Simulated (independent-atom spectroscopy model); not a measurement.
X-ray reflectivity of Co / Ga₂O₃ / Al₂O₃

Model calculation of the specular X-ray reflectivity by Parratt recursion with Névot-Croce roughness and Henke factors; no beam divergence or background; θ is the grazing angle of incidence, not 2θ. Photon energy 17479.3 eV; layers from the top.

```
layer  density (g/cm³)  thickness (nm)  roughness of its top (nm)
   Co                8            51.1                       0.47
Ga₂O₃              5.8            7.06                       0.45
Al₂O₃             3.95       substrate                       0.53
```

```tsv
θ (°)	log₁₀ R
0.06	-0.01
0.07	-0.01
0.08	-0.02
0.09	-0.02
0.1	-0.02
0.11	-0.02
0.12	-0.03
0.13	-0.03
0.14	-0.04
0.15	-0.05
0.16	-0.06
0.17	-0.08
0.18	-0.17
0.19	-0.48
0.2	-0.84
0.21	-0.92
0.22	-1.21
0.23	-1.17
0.24	-1.46
0.25	-1.51
0.26	-1.44
0.27	-1.92
0.28	-1.71
0.29	-1.68
0.3	-2.27
0.31	-1.93
0.32	-1.87
0.33	-2.48
0.34	-2.21
0.35	-2.04
0.36	-2.52
0.37	-2.56
0.38	-2.25
0.39	-2.52
0.4	-2.85
0.41	-2.54
0.42	-2.59
0.43	-2.89
0.44	-2.87
0.45	-2.79
0.46	-2.87
0.47	-3.02
0.48	-3.11
0.49	-2.99
0.5	-2.99
0.51	-3.29
0.52	-3.32
0.53	-3.04
0.54	-3.19
0.55	-3.70
```

The reflectivity stays below one half from 0.19° on. Away from its ends the grid shows 10 minima deeper than 0.02 in log₁₀ R, and log₁₀ R is -3.7 at 0.55°. Above the critical angle this step would barely resolve the fastest fringes.
